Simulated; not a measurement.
**Is this Ta3Rh stable against decomposition?**

Level of theory: DFT PBE, scalar-relativistic, plane waves, PAW. Settings: cutoff 420 eV, Γ-centred meshes spaced at most about 0.3 Å⁻¹, and about 0.25 Å⁻¹ or finer for metals (2π included), Gaussian smearing. No spin polarisation.

Formation energies are uncorrected and refer to the elements' standard structures at the same level.

Temperature and zero-point effects are left out. These runs have no spin–orbit coupling, which can matter for Ta.

The competitors are the elements and 2 reference phases of this chemical system (from databases or known types: TaRh2, TaRh3), relaxed at the same level; other known phases may be missing.

The candidate was reached from: CoPt3 type (Pm-3m).

```cif
data_structure
_symmetry_space_group_name_H-M 'P 1'
_symmetry_Int_Tables_number 1
_cell_length_a 4.1069
_cell_length_b 4.1069
_cell_length_c 4.1069
_cell_angle_alpha 90.000
_cell_angle_beta 90.000
_cell_angle_gamma 90.000
_cell_volume 69.27
loop_
_atom_site_label
_atom_site_type_symbol
_atom_site_fract_x
_atom_site_fract_y
_atom_site_fract_z
_atom_site_occupancy
Ta1 Ta 0.00000 0.50000 0.50000 1
Ta2 Ta 0.50000 0.00000 0.50000 1
Ta3 Ta 0.50000 0.50000 0.00000 1
Rh1 Rh 0.00000 0.00000 0.00000 1
```

The lowest competing mixture at this composition:

```csv
phase,space group,source,share of atoms,ΔE_f (eV/atom)
Ta,-,element,0.6250,-0.0011
TaRh2,Pnma (No. 62),Materials Project,0.3750,-0.578
```

The lowest database cell of Ta (-0.0011) lies slightly below the reference, hence the non-zero entry.

Task: What are the hull's energy here, the candidate's formation energy and its margin?

Result: The hull lies at -0.217 eV/atom, the weighted sum of the last column. The candidate has -0.067 eV/atom, which is 150 meV/atom above it. The candidate matches no cell in the subsets of the Crystallography Open Database and the Materials Project at hand. It is metastable at best. Whether it is a true minimum wasn't tested by phonons. It has the Cu3Au (L1_2) type.
